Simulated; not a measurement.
Input:

Input:
```yaml
crystal:
  lattice:
    - [6.6817955076, 0.0, 0.0]
    - [-3.3408977538, 5.7866046525, 0.0]
    - [0.0, 0.0, 3.6955609564]
  atoms:
    - { symbol: Zr, position: [0.4152728414, 0.4152728414, 0.5] }
    - { symbol: Zr, position: [0.0, 0.5847271586, 0.5] }
    - { symbol: Zr, position: [0.5847271586, 0.0, 0.5] }
    - { symbol: Si, position: [0.0, 0.0, 0.5] }
    - { symbol: Si, position: [0.6666666667, 0.3333333333, 0.0] }
    - { symbol: Si, position: [0.3333333333, 0.6666666667, 0.0] }
    - { symbol: Ru, position: [0.0, 0.2438941, 0.0] }
    - { symbol: Ru, position: [0.2438941, 0.0, 0.0] }
    - { symbol: Ru, position: [0.7561059, 0.7561059, 0.0] }
kpoints:
  mp_grid: { grid: [7, 7, 11] }
  band_path:
    path:
      - [[0.0, 0.0, 0.0], [0.5, 0.0, 0.0], [0.3333333333, 0.3333333333, 0.0], [0.0, 0.0, 0.0], [0.0, 0.0, 0.5], [0.5, 0.0, 0.5], [0.3333333333, 0.3333333333, 0.5], [0.0, 0.0, 0.5]]  # Γ-M-K-Γ-A-L-H-A
      - [[0.5, 0.0, 0.5], [0.5, 0.0, 0.0]]  # L-M
      - [[0.3333333333, 0.3333333333, 0.5], [0.3333333333, 0.3333333333, 0.0]]  # H-K
    npoints: 12
hamiltonian:
  xc: r2scan
  pseudopotentials: { paw: { folder: ./paw }, kind: paw }
scf:
  n_extra_bands: 18
  convergence: { dr2_threshold: 0.0000000001 }
  occupations: { method: gaussian, width: 0.05 }
checkpoint: { write: metal.run }
output:
  forces: true
  stress: true
  eigenvalues: true
  cutoff_correction: 700 eV
  dos:
    e_range: [-15.0, 12.0]
    de: 0.05
    nscf_kmesh: { grid: [11, 11, 17] }
    projected: { site_lists: { cell: [Ru, Si, Zr] } }
```

Output (shortened):

```
Pseudopotential: Zr, paw, valence charge 12
Pseudopotential: Si, paw, valence charge 4
Pseudopotential: Ru, paw, valence charge 16
Functional definition: r2SCAN
Crystal: 9 atoms, lattice volume = 142.889 Å³
Basis set: ecut = 500 eV, 3589 PW (Γ), exchange–correlation on 200×200×108 points (64 copies of the dense FFT grid, shifted against one another)
Bands: 66, of which v1, the nominal top of the filled ones, is band 48 counted from 1 (47 counted from 0)
Symmetry: 12 space group operations
Space group: P-62m (ITA 189), of the structure as read, at distance tolerance 5.2e-5 Å
k-points: 48 of 539 (time reversal used)
SCF iter   1: F=—  HF=-32201.506225 eV  |F-HF|=—  |Δ(HF+E_count)|=         —  Δρ=2.28e-1  dr2=1.75e2  dr2_τ=5.58e0  ethr=3.10e-3  ⟨swp⟩=5.9  Hψ=12345  notcnv=0  defer=34
preconditioner: auto → Kerker (q_TF=auto, 2.553 Å⁻¹)
SCF iter   2: F=—  HF=-32184.882081 eV  |F-HF|=—  |Δ(HF+E_count)|=    1.66e1  Δρ=9.29e-2  dr2=2.04e1  dr2_τ=9.64e0  ethr=3.10e-3  ⟨swp⟩=4.0  Hψ=7977  notcnv=0  defer=485
SCF iter   3: F=—  HF=-32183.605590 eV  |F-HF|=—  |Δ(HF+E_count)|=    1.28e0  Δρ=2.59e-2  dr2=1.39e0  dr2_τ=2.25e-2  ethr=3.10e-3  ⟨swp⟩=2.6  Hψ=6111  notcnv=0  defer=487
SCF iter   4: F=—  HF=-32183.568390 eV  |F-HF|=—  |Δ(HF+E_count)|=   3.72e-2  Δρ=1.00e-2  dr2=3.40e-1  dr2_τ=7.52e-2  ethr=1.45e-3  ⟨swp⟩=2.9  Hψ=4887  notcnv=0  defer=487
SCF iter   5: F=—  HF=-32183.538854 eV  |F-HF|=—  |Δ(HF+E_count)|=   2.95e-2  Δρ=4.76e-3  dr2=7.97e-2  dr2_τ=2.72e-3  ethr=3.54e-4  ⟨swp⟩=2.1  Hψ=3321  notcnv=0  defer=484
SCF iter   6: F=—  HF=-32183.528366 eV  |F-HF|=—  |Δ(HF+E_count)|=   1.05e-2  Δρ=7.90e-4  dr2=1.89e-3  dr2_τ=1.26e-4  ethr=8.30e-5  ⟨swp⟩=1.9  Hψ=3871  notcnv=0  defer=484
SCF iter   7: F=—  HF=-32183.528344 eV  |F-HF|=—  |Δ(HF+E_count)|=   2.24e-5  Δρ=1.89e-4  dr2=6.85e-5  dr2_τ=1.12e-5  ethr=1.97e-6  ⟨swp⟩=2.1  Hψ=4114  notcnv=0  defer=484
SCF iter   8: F=—  HF=-32183.528341 eV  |F-HF|=—  |Δ(HF+E_count)|=   2.69e-6  Δρ=5.27e-5  dr2=5.35e-6  dr2_τ=6.08e-7  ethr=7.14e-8  ⟨swp⟩=2.0  Hψ=4669  notcnv=0  defer=484
SCF iter  13: F=-32183.528397 eV  HF=-32183.528397 eV  |F-HF|=3.64e-12  |Δ(HF+E_count)|=  1.27e-10  Δρ=1.00e-7  dr2=1.98e-11  dr2_τ=1.39e-12  ethr=1.00e-12  ⟨swp⟩=12.5  Hψ=16445  notcnv=0
SCF 1 converged in 13 iterations: F = -32183.528397 eV  dr2 = 1.98e-11
NSCF: frozen V_eff on 111 k-points
NSCF: frozen V_eff on 144 k-points
SCF converged after 13 iterations
Free energy (F): -32183.528397 eV
Harris-Foulkes:  -32183.528397 eV  (|F-HF|=3.64e-12)
Internal energy: -32183.522678 eV  (E = F + TS)
E sigma→0 (E₀):  -32183.525538 eV
Entropy (-TS):   -0.005719 eV (-0.635 meV/atom)
Estimated correction to a cutoff of 700 eV: -0.016697 eV
Fermi energy:    16.634294 eV
--- Per-component energies (eV) ---
  E_band       = -629.877580
  E_kinetic    = 2462.540563
  E_local      = -7178.422179  (includes V_loc(G=0)·N_el)
  E_nonlocal   = 1527.842883
  E_hartree    = 2566.067379
  E_xc         = -1102.727455
  E_vxc        = -1489.429364  (∫ρ·V_xc dr)
  E_paw        = -21060.543427  (= ΣΔE_a)
  E_vpaw       = -1179.459526  (= ΣTr[D̂ρ^β])
  E_aug_tail   = 0.001890  (compensation charges beyond the density's cutoff)
  E_vtau       = 94.913519  (kinetic-family band-sum trace: ∫τ·v_τ [+ j·A + Jᵃ·Aᵃ] dr)
  E_ewald      = -9396.625951
  E_core_change = -1.656381  (= ΣΔE_core)
  E_smearing   = -0.005719  (= −TS)
  E_closure    = 0.000000  (closes the sum)
  Σ components = -32183.528397   (vs F -32183.528397, Δ=0.00e0)
  [band-id]    e_kinetic+e_local+e_nonlocal+2·e_hartree+e_vxc+e_vpaw+e_augmentation_tail+e_vtau = -629.877455   (vs E_band -629.877580, Δ=1.24e-4)
--- Forces (eV/Å), atoms counted from 1 ---
  atom   1  Zr    -0.00023985    -0.00041543     0.00000000
  atom   2  Zr    -0.00023985     0.00041543     0.00000000
  atom   3  Zr     0.00047969     0.00000000     0.00000000
  atom   4  Si     0.00000000     0.00000000     0.00000000
  atom   5  Si     0.00000000     0.00000000     0.00000000
  atom   6  Si     0.00000000     0.00000000     0.00000000
  atom   7  Ru     0.00054106    -0.00093715     0.00000000
  atom   8  Ru    -0.00108213     0.00000000     0.00000000
  atom   9  Ru     0.00054106     0.00093715     0.00000000
  max |Σ_I F_I| component: 1.97e-16 eV/Å
--- Stress (GPa, compression-positive) ---
       -0.000920       0.000000       0.000000
        0.000000      -0.000920       0.000000
        0.000000       0.000000      -0.006893
  P = ⅓ Tr σ = -0.0029 GPa (-0.029 kbar)
--- Band table (eV; the first three rows and the last of 48) ---
  k-point 0: bands = ["-58.0867", "-58.0596", "-58.0596", "-34.0240", "-33.9960", "-33.9960", "-27.5709", "-27.3959", "-27.3959", "-27.2700", "-27.2700", "-27.2491", "-27.2355", "-27.2140", "-27.2140", "-11.5713", "-11.4475", "-11.4475", "-11.3368", …
  k-point 1: bands = ["-58.0866", "-58.0595", "-58.0595", "-34.0234", "-33.9951", "-33.9951", "-27.5707", "-27.3961", "-27.3961", "-27.2698", "-27.2698", "-27.2507", "-27.2353", "-27.2158", "-27.2158", "-11.5689", "-11.4455", "-11.4455", "-11.3520", …
  k-point 2: bands = ["-58.0864", "-58.0593", "-58.0593", "-34.0218", "-33.9929", "-33.9929", "-27.5701", "-27.3965", "-27.3965", "-27.2693", "-27.2693", "-27.2550", "-27.2349", "-27.2207", "-27.2207", "-11.5625", "-11.4403", "-11.4403", "-11.3927", …
  k-point 47: bands = ["-58.0858", "-58.0588", "-58.0588", "-34.0036", "-33.9980", "-33.9862", "-27.5675", "-27.3972", "-27.3965", "-27.2728", "-27.2702", "-27.2696", "-27.2347", "-27.2340", "-27.2321", "-11.4858", "-11.4727", "-11.4659", "-11.4502", …
```

Cost: about 6 core-minutes (a rough figure) on shared cores.

The workflow started from a Materials Project entry (that database holds measured and hypothetical structures alike); the Crystallography Open Database files this formula in space group No. 189, but the cells were not matched. Whether it is the stable phase at ambient conditions was not checked. The r²SCAN relaxation kept the symmetry of its start; whether a distortion lowers the energy is not shown. No spin polarisation was allowed. Scalar-relativistic: spin–orbit coupling is off unless named, which matters more the heavier the elements.

Potentials: the earlier of the program's two PAW sets. The files were generated under PBE; for other functionals the program regenerates the frozen cores, and for LDA and PBEsol the local potential too.

The program is a plane-wave DFT code.
